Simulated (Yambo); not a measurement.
Yambo run on SiBr3 (space group C2/m, No. 12). The wavefunctions are PBEsol (Quantum ESPRESSO, PseudoDojo norm-conserving, 46 Ry, no spin-orbit coupling) ones on a 2×2×2 mesh (25 occupied bands); a = b = 6.621 Å, c = 7.503 Å, α = β = 98.94°, γ = 119.73°.

Yambo input:

```
rim_cut
gw0
dyson
el_el_corr
HF_and_locXC
cohsex
em1s
RandQpts= 1000000
RandGvec= 1 Ry
EXXRLvcs= 46 Ry
VXCRLvcs= 184 Ry
Chimod= "HARTREE"
% BndsRnXs
 1 | 393 |
%
NGsBlkXs= 7 Ry
% LongDrXs
 1.0 | 1.0 | 1.0 |
%
ExtendOut
% QPkrange
 2 | 2 | 25 | 26 |
 6 | 6 | 25 | 25 |
%
```

k points by index: 2 = (0, 0, -0.5), 6 = (-0.5, -0.5, -0.5).

Resulting energies as the program prints them:

```
#    K-point    Band    Eo [eV]    E [eV]    E-Eo [eV]    Vxc [eV]    Vnlxc [eV]    Sc|Eo [eV]    Re(Z)    Im(Z)
#
    2    25    -0.005494    -3.346862    -3.341368    -12.44044    -15.50128    -0.280523    1.000000    0.000000
    2    26    3.816500    3.556068    -0.260432    -10.88082    -6.540967    -4.600283    1.000000    0.000000
    6    25    0.000000    -3.341786    -3.341786    -12.54062    -15.61608    -0.266331    1.000000    0.000000
```
(The two width columns are left out.) Convergence of these settings isn't established.

Geometry relaxed with PBE+D3(BJ).
